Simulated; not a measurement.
HgI:
```
HgI
1.0
   -2.53026     2.53026     5.88503
    2.53026    -2.53026     5.88503
    2.53026     2.53026    -5.88503
Hg I
2 2
Direct
  0.88888   0.88888   0.00000
  0.11112   0.11112   0.00000
  0.65533   0.65533   0.00000
  0.34467   0.34467   0.00000
```

Relaxed with r²SCAN. Special points in fractions of this cell's reciprocal vectors: Γ (0.000, 0.000, 0.000); X (0.000, 0.000, 0.500); P (0.250, 0.250, 0.250); N (0.000, 0.500, 0.000); M (0.500, 0.500, -0.500); S (0.296, 0.704, -0.296); S0 (-0.296, 0.296, 0.296); R (-0.092, 0.092, 0.500); G (0.500, 0.500, -0.092).

**Question.** List the band energies nearest the valence-band maximum at these points for r²SCAN in a plane-wave PAW code.

**Answer.** In eV from the valence-band maximum; about four levels below and three above (degenerate sets whole), none deeper than 8.9 eV; points with the same levels are listed once.

```
k                          below           above
-  -----------------------------  --------------
Γ        -1.25 -1.25 -0.67 -0.67  3.52 5.34 5.34
X        -1.92 -1.47 -1.13 -0.56  3.28 4.75 5.93
P  -2.27 -2.27 -0.80 -0.80 -0.37  2.13 5.20 5.20
N        -0.69 -0.59 -0.53 -0.08  2.69 3.76 4.79
M  -1.74 -1.74 -0.63 -0.28 -0.28  2.87 5.26 5.89
S        -1.06 -0.40 -0.35 -0.02  3.56 4.04 5.02
R        -1.49 -1.47 -0.77 -0.54  3.27 4.34 5.96
```

Space group I4/mmm. The workflow started from a Materials Project entry (that database holds measured and hypothetical structures alike); the Crystallography Open Database files this formula in space group No. 139, but the cells were not matched. Its standing as an ambient phase is unchecked. Symmetry was held in the r²SCAN relaxation; whether a distortion lowers the energy is not shown. A crystal of weakly bound molecules computed without a dispersion correction: the cell and the soft elastic constants depend strongly on that. Spin–orbit coupling is left out wherever it is not named.

Potentials: the later of the program's two PAW sets.
